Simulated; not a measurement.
An input:

Input:
```yaml
crystal:
  lattice:
    - [0.0, 2.515731261, 2.515731261]
    - [2.515731261, 0.0, 2.515731261]
    - [2.515731261, 2.515731261, 0.0]
  atoms:
    - { symbol: Pb, position: [0.0, 0.0, 0.0] }
kpoints:
  mp_grid: { grid: [14, 14, 14] }
basis: { xc_grid: 2 }
hamiltonian:
  xc: pbe
  pseudopotentials: { kind: paw }
scf:
  occupations: { method: gaussian, width: 0.1 }
relax:
  f_tol: 0.002
  max_steps: 60
  cell: { stress_tol: 0.008 }
output: { eigenvalues: true }
```

**Question.** How many symmetry operations and irreducible k-points will the run report?

**Answer.** 48 operations, 104 of 2744 k-points.

**Question.** With a cutoff of 420 eV, how many plane waves at Γ?

**Answer.** 609.

It took very roughly 12 core-seconds on shared server cores.

Space group Fm-3m (fcc (Cu type)). The cell was relaxed with PBE under the symmetry of its start. Scalar-relativistic: spin–orbit coupling is off unless named, which matters more the heavier the elements.

Potentials: the later of the program's two PAW sets.

The program is a plane-wave DFT code.
